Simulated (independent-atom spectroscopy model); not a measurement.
**Photoelectron survey of Nb₃Sb**

Material: Nb₃Sb, density 9.139 g/cm³ (from a cell in the Crystallography Open Database). Peak areas are calculated for a homogeneous solid (computed cross sections, dipole angular factors, TPP-2M paths, tabulated binding energies of the elements, no chemical shifts). The TPP-2M gap parameter is set to 0, which shortens the paths if the solid is an insulator. Listed are full shells bound by more than 14 eV, with kinetic energy above 150 eV and area above 1 % of the strongest (a doublet is listed only if both partners pass the cuts on binding and kinetic energy, and then whole if its stronger partner passes 1 %); Auger lines and the 2s levels of N, O and F are left out, and shallow levels are bands in real solids.

Conditions: photon energy 1486.7 eV, 45° between source and analyser.

```csv
binding energy (eV),assignment,relative intensity
30.8,Nb 4p3/2,16.3
32.1,Sb 4d5/2,13.8
32.6,Nb 4p1/2,8.5
33.3,Sb 4d3/2,9.6
56.4,Nb 4s,8.0
95.6,Sb 4p,19.6
153.2,Sb 4s,5.4
202.3,Nb 3d5/2,100.0
205.0,Nb 3d3/2,68.6
360.6,Nb 3p3/2,98.4
376.1,Nb 3p1/2,50.0
466.6,Nb 3s,35.0
528.2,Sb 3d5/2,89.5
537.5,Sb 3d3/2,61.4
766.4,Sb 3p3/2,42.6
812.7,Sb 3p1/2,19.8
940.0,Sb 3s,11.3
```

Q: How do the shares of the listed intensity compare with the atomic fractions?

A: Nb: 58.5 % of the intensity, 75.0 % of the atoms; Sb: 41.5 % of the intensity, 25.0 % of the atoms. Subshell cross sections and mean free paths differ from peak to peak.
